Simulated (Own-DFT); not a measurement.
# Shaking the atoms of twinned zincblende GaAs, 48 atoms (As24Ga24)

These are calculations, not measurements. They come from Own-DFT, an in-house plane-wave density functional program, since retired, whose code no person has reviewed. Each row is one single-point run on a periodic cell that was not relaxed, without spin or spin-orbit coupling.

Settings of every run: PBE; PseudoDojo norm-conserving scalar-relativistic files; cutoff 42 hartree; 4 x 4 x 2 k mesh centred on Gamma; Fermi-Dirac smearing of 0.1 eV.

Known limits: forces on such cells moved up to 12 meV/angstrom on a denser k mesh; stress not checked against mesh or cutoff.

Cell vectors in Å: (5.653, -5.653, 0.000); (0.000, 5.653, -5.653); (11.307, 11.307, 11.307). In each run every atom was moved at random and independently from its ideal site; u is the rms move along one axis. E is the free energy for each atom above the fitted value at u = 0, and F the rms of the force components.

```
run   u (Å)  E (meV/atom)  F (eV/Å)  largest force (eV/Å)  P (GPa)
  1  0.0277          12.6     0.372                  1.34     3.57
  2  0.0278          11.1     0.337                  1.02     3.54
  3  0.0601          53.7     0.781                  2.77     4.08
  4  0.0604          47.7     0.685                  2.17     3.99
  5  0.0618             ?         ?                     ?        ?
  6  0.0970         132.6     1.285                  4.06     5.17
  7  0.0995         138.4     1.310                  6.07     5.09
  8  0.1075         208.5     1.669                  5.82     6.21
```

## Worked fit

For small independent moves the energy grows as E = (3/2) K u², with K the mean stiffness felt by one atom. The runs with u up to 0.11 Å give K = 10.0 ± 0.6 eV/Å², with residuals divided by u² + 0.0006 Å², since the noise grows with the moves. The scatter is 5.1 meV/atom at u = 0.05 Å. The forces follow F = G u with G = 13.2 eV/Å²; no force at u = 0 is resolved. G exceeds K because the moves of its neighbours add to the force on an atom, and stiffness differs between atoms. The pressure follows P = 3.31 + 214 u² GPa: at fixed volume, shortened bonds push harder than stretched ones pull.

## Withheld run

Question: what energy and rms force should run 5 give?

The fit gives 57 ± 8 meV/atom and about 0.82 eV/Å. The calculation gave 65.6 meV/atom and 0.871 eV/Å.
